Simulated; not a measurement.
Consider the following.

ZrO$_{2}$:
```xyz
6
Lattice="3.5883 0.0000 0.0000 0.0000 3.5883 0.0000 0.0000 0.0000 5.2008" Properties=species:S:1:pos:R:3 pbc="T T T"
Zr     0.0000     0.0000     0.0000
Zr     1.7942     1.7942     2.6004
O      0.0000     1.7942     1.5705
O      0.0000     1.7942     4.1709
O      1.7942     0.0000     1.0300
O      1.7942     0.0000     3.6304
```

This is the HSE06-relaxed structure.

All from HSE06 (plane waves, PAW), unless another level is named. Predict the gap with spin–orbit coupling.

5.74 eV (at the special points and the edges found without it).

Next, the smallest direct gap on the standard path?

5.84 eV.

And the conduction-band minimum?

at Γ.

Space group P4_2/nmc. This is a known high-temperature phase of the composition, computed here at zero pressure and temperature. The HSE06 relaxation kept the symmetry of its start; whether a distortion lowers the energy is not shown. No spin polarisation was allowed. The hybrid was solved on a coarse mesh, the path and, where they were found, the r²SCAN edge points; its band edges are the extreme levels among these. Scalar-relativistic: spin–orbit coupling is off unless named, which matters more the heavier the elements.

Potentials: the earlier of the program's two PAW sets. The files were generated under PBE; for other functionals the program regenerates the frozen cores, and for LDA and PBEsol the local potential too.
